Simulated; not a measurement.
One stationary structure of CdS. Space group Fm-3m (No. 225), rock salt type. Method: PBE (plane waves to 420 eV, PAW, scalar-relativistic).

```cif
data_CdS
_chemical_formula_sum 'Cd1 S1'
_space_group_name_H-M_alt 'P 1'
_space_group_IT_number 1
_cell_length_a 3.88589
_cell_length_b 3.88589
_cell_length_c 3.88589
_cell_angle_alpha 60.000
_cell_angle_beta 60.000
_cell_angle_gamma 60.000
loop_
_space_group_symop_operation_xyz
  'x, y, z'
loop_
_atom_site_label
_atom_site_type_symbol
_atom_site_fract_x
_atom_site_fract_y
_atom_site_fract_z
_atom_site_occupancy
Cd1 Cd 0.50000 0.50000 0.50000 1
S1 S 0.00000 0.00000 0.00000 1
```

For CdS, the volume per atom comes out as 20.75 Å³ and the shortest distances is Cd–S 2.75 Å. The k-mesh is 10×10×10.

No spin polarisation in the result.

The run could not lose the symmetry of its start.

The relaxed structure has the type that CdS is known to take under pressure; here it was relaxed at zero pressure, from a generated start.
